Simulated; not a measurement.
A generated cell, not matched to a known phase here, of BeN: F-43m (No. 216), cF8, zinc blende type; a = b = c = 3.9289 Å, α = β = γ = 90.00°; N 4d (0.750, 0.750, 0.750); Be 4a (0.000, 0.000, 0.000). All values below come from PBEsol (plane waves to 420 eV, PAW, scalar-relativistic). Element references, the lowest calculated here: Be (P6₃/mmc), N (Pa-3); gases are represented by their molecular solids.

Q: Estimate the formation energy of this F-43m form of BeN from the elements that PBEsol returns for this input.

A: -0.13 eV/atom.

A lower structure of this composition may exist.

Static energies, no anion corrections, no zero-point energy. Values are rounded to 0.01 eV/atom. Not shown to be the ambient phase of their composition (a lower form may be missing, and a cell relaxed within its start's symmetry can be a saddle point): BeN (F-43m). The compounds carry no spin polarisation. The relaxed primitive cell holds an odd number of electrons. A magnetic state may lie lower.
